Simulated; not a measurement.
Polymorphs of Si, each relaxed with plane-wave PAW PBEsol:

A: Cmcm
a = 3.824 Å, b = 10.696 Å, c = 12.652 Å, α = β = γ = 90.00°

```json
[
 {"atom": "Si", "site": "8f", "symmetry": "m..", "x": "0.0000", "y": "0.2430", "z": "0.5549"},
 {"atom": "Si", "site": "8f", "symmetry": "m..", "x": "0.0000", "y": "0.5713", "z": "0.1572"},
 {"atom": "Si", "site": "8f", "symmetry": "m..", "x": "0.0000", "y": "0.0288", "z": "0.5906"}
]
```

B: P6_3/mmc
a = b = 3.825 Å, c = 6.324 Å, α = β = 90.00°, γ = 120.00°

```
atom  site  symmetry       x       y       z
----  ----  --------  ------  ------  ------
Si      4f       3m.  0.3333  0.6667  0.0630
```

Problem. Put the candidates in order of energy per atom at 0 K, lowest first, for PBEsol.

Solution. B (+0 meV/atom), A (+82 meV/atom)

Problem. Give each one's gap.

Solution. A 0.39 eV; B 0.30 eV.

Not the usual ambient phase: A; B. All cells were relaxed under the symmetry of their starts (and spin orders); stability against distortions was not tested throughout.

Energies hold the estimated change up to a 700 eV cutoff; steps of a few meV lie near the error of the meshes.

Potentials: the earlier of the program's two PAW sets. The files were generated under PBE; for other functionals the program regenerates the frozen cores, and for LDA and PBEsol the local potential too.
